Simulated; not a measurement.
With DFT-LDA with PAW potentials, Re in the dhcp (α-La type) structure (P6_3/mmc) relaxes to a = 2.738 Å, c = 8.824 Å. Re on 2a has 12 nearest neighbours from 2.71 Å (cuboctahedral); Re on 2c has 12 nearest neighbours from 2.71 Å (anticuboctahedral).

Electronic character: metallic (no gap).

The bulk modulus is 404 GPa. The relaxed-ion elastic constants in GPa are C11 = 690, C12 = 288, C13 = 237, C33 = 741, C44 = 192. The elastic constants imply a Debye temperature near 423 K. The highest mode at Γ lies at 180 cm⁻¹.

The first step of the workflow began from a Materials Project structure, measured or hypothetical. Its sites differ from those of the usual phase in this space group: another stacking or structure type. The LDA relaxation kept the symmetry of its start; of distortions, only those at the zone centre were tested. No spin polarisation was allowed. As this level gives no gap, shear constants depend on the k-mesh and smearing (Fermi–Dirac, 0.1 eV here). As this level gives no gap, phonon frequencies hold no LO–TO term and depend on the k-mesh and smearing (Fermi–Dirac, 0.1 eV here). Axis ratios of metals converge slowly with the k-mesh, so a and c are less sure than the volume. On the denser mesh and wider smearing of the elastic run this cell carries a stress of 0.4 GPa. Scalar-relativistic: spin–orbit coupling is off unless named, which matters more the heavier the elements.

Potentials: the later of the program's two PAW sets.
